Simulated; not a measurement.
# Calculated with an electronic-structure code: AgTeAs, settings compared

input.yaml:

```yaml
crystal:
  lattice:
    - [7.51328116, -0.00850756, -0.00043999]
    - [-3.76400824, 6.51597054, -0.00540664]
    - [-0.0002604, -0.0038512, 4.44847188]
  atoms:
    - { symbol: Ag, position: [0.248243, 0.008147, 0.990765] }
    - { symbol: Ag, position: [0.759791, 0.727099, 0.093865] }
    - { symbol: Ag, position: [0.029841, 0.233604, 0.994243] }
    - { symbol: Te, position: [0.600468, 0.982105, 0.45031] }
    - { symbol: Te, position: [0.460009, 0.455931, 0.469334] }
    - { symbol: Te, position: [0.963574, 0.562693, 0.436624] }
    - { symbol: As, position: [0.407755, 0.761788, 0.997396] }
    - { symbol: As, position: [0.666699, 0.28947, 0.979992] }
    - { symbol: As, position: [0.993948, 0.986321, 0.486036] }
kpoints:
  mp_grid: { grid: [3, 3, 4], shift: [0.5, 0.0, 0.0] }
magnetization:
  spin_polarized: false
scf:
  occupations: { method: fermi_dirac }
hamiltonian:
  pseudopotentials: { kind: paw }
  xc: pbesol
basis:
  ecutwfc: 420
output:
  forces: true
  stress: true
  eigenvalues: true
```

Launch command:

```bash
dft run input.yaml --threads 1 --pin off --max-ram 2560MiB --backend cpu --events-out ev --progress --plain --runs-dir out
```

Origin of the cell: a known structure type with other elements, at an estimated volume, so it need not be a known compound.

The smearing width isn't typed, so it takes its default of 0.1 eV.

Output of this run (shortened):

```
SCF iter   1: F=—  HF=-57706.652648 eV  Δρ=5.66e-3  dr2=1.01e-1  defer=25
SCF iter   2: F=—  HF=-57706.633122 eV  Δρ=2.11e-3  dr2=2.11e-2  defer=41
SCF iter   3: F=—  HF=-57706.630057 eV  Δρ=9.77e-4  dr2=5.57e-3  defer=41
SCF iter   4: F=—  HF=-57706.629105 eV  Δρ=2.74e-4  dr2=4.89e-4  defer=41
SCF iter   5: F=—  HF=-57706.629044 eV  Δρ=1.05e-4  dr2=6.54e-5  defer=41
SCF iter   6: F=—  HF=-57706.628965 eV  Δρ=6.22e-5  dr2=1.68e-5  defer=41
SCF iter   7: F=—  HF=-57706.628963 eV  Δρ=2.25e-5  dr2=2.58e-6  defer=41
SCF iter   8: F=—  HF=-57706.628962 eV  Δρ=9.37e-6  dr2=3.51e-7  defer=41
SCF iter   9: F=-57706.628962 eV  HF=-57706.628962 eV  Δρ=3.85e-6  dr2=5.79e-8
SCF 1 converged in 9 iterations: F = -57706.628962 eV  dr2 = 5.79e-8
SCF converged after 9 iterations
Free energy (F): -57706.628962 eV
Harris-Foulkes:  -57706.628962 eV  (|F-HF|=4.88e-8)
Internal energy: -57706.445344 eV  (E = F + TS)
E sigma→0 (E₀):  -57706.537153 eV
Entropy (-TS):   -0.183618 eV (-20.402 meV/atom)
Fermi energy:    11.226020 eV
--- Per-component energies (eV) ---
  E_band       = -2399.703921
  E_kinetic    = 2427.945407
  E_local      = -17259.671717  (includes V_loc(G=0)·N_el)
  E_nonlocal   = -2679.318758
  E_hartree    = 9018.813836
  E_xc         = -1153.036298
  E_vxc        = -1247.316654  (∫ρ·V_xc dr)
  E_paw        = -30635.505360  (= ΣΔE_a)
  E_vpaw       = -1678.982032  (= ΣTr[D̂ρ^β])
  E_aug_tail   = 0.000320  (compensation charges beyond the density's cutoff)
  E_ewald      = -17430.664723
  E_core_change = 4.991949  (= ΣΔE_core)
  E_smearing   = -0.183618  (= −TS)
  Σ components = -57706.628962   (vs F -57706.628962, Δ=0.00e0)
--- Forces (eV/Å), atoms counted from 1 ---
  atom   1  Ag    -0.338808     0.046466    -0.046074
  atom   2  Ag     0.202260    -0.197532    -1.041419
[… 2 lines left out …]
  atom   5  Te    -0.821011    -1.060490     0.398294
  atom   6  Te     0.457456     0.014297     0.064404
  atom   7  As    -0.391196    -1.235693    -0.766014
  atom   8  As     0.246285     0.351315    -0.003088
  atom   9  As     0.262804     0.632606     0.554870
  max |Σ_I F_I| component: 1.58e-5 eV/Å
--- Stress (GPa, compression-positive) ---
       -2.460973       0.611158      -0.039509
        0.611158      -0.482335       1.245268
       -0.039509       1.245268      -2.023324
  P = ⅓ Tr σ = -1.6555 GPa (-16.555 kbar)
```

The same input was run again with these changes:

1. `basis.xc_grid` default → 4; `scf.convergence.dr2_threshold` default → 1.0e-09
2. `kpoints.mp_grid.shift` [0.5, 0.0, 0.0] → [0.5, 0.5, 0.5]; `kpoints.mp_grid.grid` [3, 3, 4] → [2, 2, 3]
3. `hamiltonian.hubbard` default → { sites: [{ species: Ag, l: d, u_eff: 2.0 }], double_counting: fll }; `scf.occupations.method` fermi_dirac → methfessel_paxton; `scf.occupations.width` default → 0.01
4. `hamiltonian.hubbard` default → { sites: [{ species: Te, l: f, u_eff: 4.0 }] }; `scf.max_iter` default → 100

| run | end | SCF iterations | P (GPa) | max force component (eV/Å) | moment (μB) | ΔE(σ→0) (meV/atom) |
| --- | --- | --- | --- | --- | --- | --- |
| base | converged | 9 | -1.66 | 1.317 | – | 0 |
| 1 | converged | 12 | -1.66 | 1.317 | – | 0.00 |
| 2 | converged | 9 | -1.79 | 0.983 | – | -23.08 |
| 3 | converged | 10 | -1.19 | 1.275 | – | – |
| 4 | input refused | 0 | – | – | – | – |

Energies are compared only where functional, datasets, charge and starting cell are the same.

Not properties of the system: run 2 (too coarse or loose: `kpoints.mp_grid.grid` = [2, 2, 3]).

Caveats of the base run: no spin-orbit coupling, though heavy elements are present; the k mesh is coarse if the cell is a metal.

The base run ran for 32 s on 1 thread of Arm Neoverse V2 (shared host), peak memory 0.6 GiB, from the program's own first density.
